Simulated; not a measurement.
A starting guess for AlP:

```
CELL_PARAMETERS angstrom
      3.66148     0.00000     0.00000
     -1.83074     3.17094     0.00000
      0.00000     0.00000     5.10321
ATOMIC_POSITIONS crystal
  Al 0.00000 0.00000 0.00000
  Al 0.00000 0.00000 0.50000
  P  0.33333 0.66667 0.25000
  P  0.66667 0.33333 0.75000
```

Task: What pressure does PBE in a plane-wave PAW code find here?

Result: 12.4 GPa.

Task: Cell and atoms are relaxed under the start's symmetry. What changes?

Result: The volume grows by 9.7 % and the energy changes by -157 meV/atom; space group P6_3/mmc. Structure at the end of this first relaxation, on a coarse k-mesh:
```
CELL_PARAMETERS angstrom
      3.59696     0.00000     0.00000
     -1.79848     3.11506     0.00000
      0.00000     0.00000     5.80212
ATOMIC_POSITIONS crystal
  Al 0.00000 0.00000 0.00000
  Al 0.00000 0.00000 0.50000
  P  0.33333 0.66667 0.25000
  P  0.66667 0.33333 0.75000
```

The start of the workflow was typed in or built on a structure type; neither database checked (COD, Materials Project) lists it. It is not the phase usual at ambient conditions (space group No. 216). The cell was relaxed with PBE under the symmetry of its start; whether a distortion lowers the energy is not shown.

Potentials: the later of the program's two PAW sets.
